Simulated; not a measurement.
Input:

NdC2:
```xyz
3
Lattice="-1.9242 1.9242 3.2065 1.9242 -1.9242 3.2065 1.9242 1.9242 -3.2065" Properties=species:S:1:pos:R:3 pbc="T T T"
C      0.0000     0.0000     2.5635
C      0.0000     0.0000     3.8495
Nd     0.0000     0.0000     0.0000
```
Starting moments (μB, in the order of the atoms C C Nd): 0.0 0.0 3.3.

This is the r²SCAN-relaxed structure.

Question: All from the unnamed program at the r²SCAN level (PAW), unless another level is named. Estimate the electronic character.

Answer: metallic (no gap).

Question: And the density of states at the Fermi level?

Answer: 0.58 states/eV per atom (mean over ±0.08 eV).

Space group I4/mmm (MoSi2 or CaC2 type). The workflow started from an entry of the Crystallography Open Database (COD). Whether it is the stable phase at ambient conditions was not checked. Symmetry was held in the r²SCAN relaxation; whether a distortion lowers the energy is not shown. Spin order of the final state: ferromagnetic, the only order run, not a proven ground state. The cell computed holds one magnetic atom, so no antiferromagnetic order was within reach. The 4f shell is in the valence, and the state reached may lie above the lowest one. Other orbital occupations within this spin state were not tried. No Hubbard U is applied. Scalar-relativistic: spin–orbit coupling is off unless named, which matters more the heavier the elements.

Potentials: the later of the program's two PAW sets.
